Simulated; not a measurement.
RuS2:
```xyz
12
Lattice="5.6319 0.0000 0.0000 0.0000 5.6319 0.0000 0.0000 0.0000 5.6319" Properties=species:S:1:pos:R:3 pbc="T T T"
Ru     0.0000     0.0000     0.0000
Ru     2.8160     0.0000     2.8160
Ru     2.8160     2.8160     0.0000
Ru     0.0000     2.8160     2.8160
S      2.1847     2.1847     2.1847
S      0.6313     3.4472     5.0006
S      5.0006     0.6313     3.4472
S      3.4472     5.0006     0.6313
S      3.4472     3.4472     3.4472
S      5.0006     2.1847     0.6313
S      0.6313     5.0006     2.1847
S      2.1847     0.6313     5.0006
```

Relaxed with r²SCAN.

Question: Decompose the optical modes at the zone centre into irreducible representations, and say which are infrared and Raman allowed.

Answer: Point group m-3: Γ_opt = Ag + 2Au + Eg + 2Eu + 3Tg + 5Tu. Infrared: Tu. Raman: Ag, Eg, Tg.

Question: Assign frequencies (DFPT, DFT-r²SCAN with PAW potentials; without the LO–TO term).

Answer: Au 176, Tu 182, Eu 199, Tu 231, Au 322, Tu 330, Eu 354, Tu 360, Eg 363, Tg 364, Ag 369, Tu 372, Tg 396, Tg 430 cm⁻¹.

Space group Pa-3. The cell was relaxed with r²SCAN under the symmetry of its start; phonons on a q-mesh show no instability. No spin polarisation was allowed.

Potentials: the later of the program's two PAW sets.
